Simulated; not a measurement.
VGe2N4:
```yaml
crystal:
  lattice:
    - [3.00472, 0.00000, 0.00000]
    - [-1.50236, 2.60216, 0.00000]
    - [0.00000, 0.00000, 41.00000]
  atoms:
    - { symbol: N, position: [0.33333, 0.66667, 0.41083] }
    - { symbol: Ge, position: [0.66667, 0.33333, 0.42636] }
    - { symbol: N, position: [0.66667, 0.33333, 0.47226] }
    - { symbol: V, position: [0.00000, 0.00000, 0.50000] }
    - { symbol: N, position: [0.66667, 0.33333, 0.52774] }
    - { symbol: Ge, position: [0.66667, 0.33333, 0.57364] }
    - { symbol: N, position: [0.33333, 0.66667, 0.58917] }
```
The run is spin-polarised; directions of the spins, atom by atom: 0 0 0 ↑ 0 0 0.
The layer is periodic in x and y and isolated along z.

Relaxed with PBE. Special points in fractions of this cell's reciprocal vectors: Γ (0.000, 0.000, 0.000); M (0.500, 0.000, 0.000); K (0.333, 0.333, 0.000).

Question: List the band energies nearest the valence-band maximum at these points for PBE in a plane-wave PAW code.

Answer: In eV from the valence-band maximum; about four levels below and three above (degenerate sets whole), none deeper than 8.9 eV; points with the same levels are listed once.

| k | below | above |
|---|---|---|
| Γ ↑ | -1.98 -1.98 -1.36 -0.01 | 2.10 2.23 2.23 |
| M ↑ | -2.59 -2.05 -1.63 -0.86 | 1.06 1.13 2.25 |
| K ↑ | -2.65 -2.33 -2.21 -0.51 | 0.13 1.81 2.61 |
| Γ ↓ | -2.59 -2.59 -1.85 -1.85 -1.37 | 1.03 2.40 2.49 |
| M ↓ | -3.08 -2.49 -2.02 -1.63 | 0.16 2.01 2.27 |
| K ↓ | -3.23 -2.64 -2.29 -2.14 | 0.32 1.60 2.65 |

Space group P-6m2 (MA2Z4 (prismatic core, outer Z over the empty site)-type). The layer was typed in or built on a layer type; whether it exists free-standing was not checked. The cell was relaxed with PBE under the symmetry of its start; whether a distortion lowers the energy is not shown. The final state is ferromagnetic, chosen from 2 collinear starts compared on coarse meshes (ties went to the first, and starts can fall back to one state), not a proven ground state. No Hubbard U is applied. Spin–orbit coupling is left out wherever it is not named.

Potentials: the later of the program's two PAW sets.
